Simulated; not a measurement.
A starting guess for Sr:

```
CELL_PARAMETERS angstrom
      0.00000     3.04000     3.04000
      3.04000     0.00000     3.04000
      3.04000     3.04000     0.00000
ATOMIC_POSITIONS crystal
  Sr 0.00000 0.00000 0.00000
```

### Question
What pressure does the unnamed program at the PBE+D3(BJ) level (PAW) find here?

### Answer
-0.8 GPa.

### Question
Cell and atoms are relaxed under the start's symmetry. What changes?

### Answer
The volume shrinks by 7.1 % and the energy changes by -11 meV/atom; space group Fm-3m. Structure at the end of this first relaxation, on a coarse k-mesh:
```
CELL_PARAMETERS angstrom
      0.00000     2.96605     2.96605
      2.96605     0.00000     2.96605
      2.96605     2.96605     0.00000
ATOMIC_POSITIONS crystal
  Sr 0.00000 0.00000 0.00000
```

The PBE+D3(BJ) relaxation kept the symmetry of its start. The pairwise dispersion correction was not fitted to metals.

Potentials: the earlier of the program's two PAW sets.
